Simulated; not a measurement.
## What DFT gives for ScCuO2

```yaml
crystal:
  lattice:
    - [6.51889, 0.00000, 0.00000]
    - [-1.62972, 2.82276, 0.00000]
    - [0.00000, 0.00000, 11.44799]
  atoms:
    - { symbol: Sc, position: [0.00000, 0.00000, 0.00000] }
    - { symbol: Sc, position: [0.50000, 0.00000, 0.00000] }
    - { symbol: Sc, position: [0.00000, 0.00000, 0.50000] }
    - { symbol: Sc, position: [0.50000, 0.00000, 0.50000] }
    - { symbol: O, position: [0.16665, 0.66670, 0.08940] }
    - { symbol: O, position: [0.66665, 0.66670, 0.08940] }
    - { symbol: O, position: [0.33330, 0.33330, 0.58940] }
    - { symbol: O, position: [0.83330, 0.33330, 0.58940] }
    - { symbol: O, position: [0.16665, 0.66670, 0.41060] }
    - { symbol: O, position: [0.66665, 0.66670, 0.41060] }
    - { symbol: O, position: [0.33335, 0.33340, 0.91060] }
    - { symbol: O, position: [0.83335, 0.33340, 0.91060] }
    - { symbol: Cu, position: [0.16665, 0.66670, 0.25000] }
    - { symbol: Cu, position: [0.66665, 0.66670, 0.25000] }
    - { symbol: Cu, position: [0.33330, 0.33330, 0.75000] }
    - { symbol: Cu, position: [0.83330, 0.33330, 0.75000] }
```

Single point with PBE, with U = 6.21 eV and J = 0.56 eV on Cu d (all-electron-ortho-atomic projectors), no spin polarisation. Cutoff 420 eV, PAW datasets, 5×10×3 Γ-centred k mesh, fermi-dirac filling (width 0.1 eV).

Problem. What does the stress say?

Solution. The pressure is 0.2 GPa (compression positive), so with the atoms held at these fractions the cell is close to zero pressure. The principal stresses -2.0, -2.0, 4.5 GPa differ, so its shape would change too.

Problem. What is the character of the valence top and the conduction bottom?

Solution. Within 0.7 eV of the edges, the states project mainly on O p (46 %) and Cu d (42 %) below the gap and on Sc d (52 %) and Cu s (16 %) above it.

Problem. Metal or insulator? Give the gap.

Solution. The gap on the k mesh is 3.25 eV; the mesh may miss the band edges, so the true gap of this level can be smaller.

Problem. Which element gives electrons and which takes them?

Solution. Bader charges in e: Sc +2.04, Cu +0.52, O -1.28. In the mean Sc gives up most and O takes most.

Problem. Which atom feels the largest force, and which way?

Solution. The largest is on O5 (and as large on other atoms): 0.62 eV/Å, components (0.00, 0.00, -0.62). It makes 180° with the line to a nearest neighbour, Cu13 at 1.84 Å, pointing away from it.

Origin: a database entry at a rescaled volume. Caveats: an odd or shifted mesh can miss the band edges, so this level's true gap may be smaller.

Time and hardware: the run behind this (16 atoms in its input) needed 2.1 min of wall time on one thread (processor not recorded). The program was a development build.
